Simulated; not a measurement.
Here is the system:

TaSnO3:
Space group P4mm (No. 99); a = b = 4.0262 Å, c = 4.0230 Å, α = β = γ = 90.00°

```json
[
 {"atom": "Ta", "site": "1b", "symmetry": "4mm", "x": "0.5000", "y": "0.5000", "z": "0.5364"},
 {"atom": "Sn", "site": "1a", "symmetry": "4mm", "x": "0.0000", "y": "0.0000", "z": "0.0619"},
 {"atom": "O", "site": "2c", "symmetry": "2mm.", "x": "0.0000", "y": "0.5000", "z": "0.5288"},
 {"atom": "O", "site": "1b", "symmetry": "4mm", "x": "0.5000", "y": "0.5000", "z": "0.0343"}
]
```

This is the PBEsol-relaxed structure.

Question: All from DFT-PBEsol with PAW potentials, unless another level is named. Predict the electronic character.

Answer: metallic (no gap).

Question: Next, the density of states at the Fermi level?

Answer: 0.51 states/eV per atom (mean over ±0.08 eV).

Question: Predict the formation energy from the elements (no fitted shifts).

Answer: -1.98 eV/atom.

The start of the workflow was typed in or built on a structure type; neither database checked (COD, Materials Project) lists it. COD files the formula under space group No. 221. Whether it is the stable phase at ambient conditions was not checked. The cell was relaxed with PBEsol under the symmetry of its start; phonons show weakly imaginary modes. No spin polarisation was allowed. The volume moved by -17 % from the start of the relaxation. With an odd number of electrons in the cell and no spin polarisation, the count alone makes it a metal. The references are the lowest solids computed at this level, not always the standard phases (solids in place of the gases). Scalar-relativistic: spin–orbit coupling is off unless named, which matters more the heavier the elements.

Potentials: the earlier of the program's two PAW sets. The files were generated under PBE; for other functionals the program regenerates the frozen cores, and for LDA and PBEsol the local potential too.
